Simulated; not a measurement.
Ti2Ga3 in space group P4/m (No. 83; Ti on 4k, Ga on 4j, Ga on 1d, Ga on 1a), the unnamed program at the PBE level (PAW), all energies at zero smearing, with the estimated change up to a 700 eV cutoff added, with one set of potentials and settings (totals compare only within such a set). Cell of 10 atoms (4 Ti, 6 Ga): -32701.419 eV.

```csv
element,reference phase,E (eV/atom)
Ti,"P6/mmm, 3 atoms in the cell",-2499.6763
Ga,"Cmce, 4 atoms in the cell",-3783.0259
```

Formation energy per atom, worked out: (-32701.419 − 4×(-2499.6763) − 6×(-3783.0259))/10 = -0.456 eV/atom (-44 kJ per mol of atoms), at 0 K, without zero-point energy or fitted corrections.

The first step of the workflow began from a Materials Project structure, measured or hypothetical; the Crystallography Open Database files this formula in space group No. 83, but the cells were not matched. Whether it is the stable phase at ambient conditions was not checked. The cell was relaxed with PBE under the symmetry of its start; its stability against distortions is not shown here. No spin polarisation was allowed. The references are the lowest solids computed at this level, not always the standard phases.

Potentials: the earlier of the program's two PAW sets.
